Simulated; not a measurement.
Question: NbP in space group I4_1md (No. 109; Nb on 4a, P on 4a) is relaxed with DFT-PBE with PAW potentials. What lattice parameters of the conventional cell result?

Answer: a = 3.347 Å, c = 11.428 Å.

Question: Give the free coordinates with the occupied sites.

Answer: In one choice of origin and axes:

```csv
atom,site,symmetry,x,y,z
Nb,4a,2mm.,0.0000,0.5000,0.0000
P,4a,2mm.,0.0000,0.0000,0.3326
```

Question: Is it a metal or does it have a gap at this level?

Answer: No gap at this level.

Symmetry was held in the PBE relaxation; of distortions, only those at the zone centre were tested. No spin polarisation was allowed. A small band overlap can be real or an error of a semilocal functional. Scalar-relativistic: spin–orbit coupling is off unless named, which matters more the heavier the elements.

Potentials: the later of the program's two PAW sets.
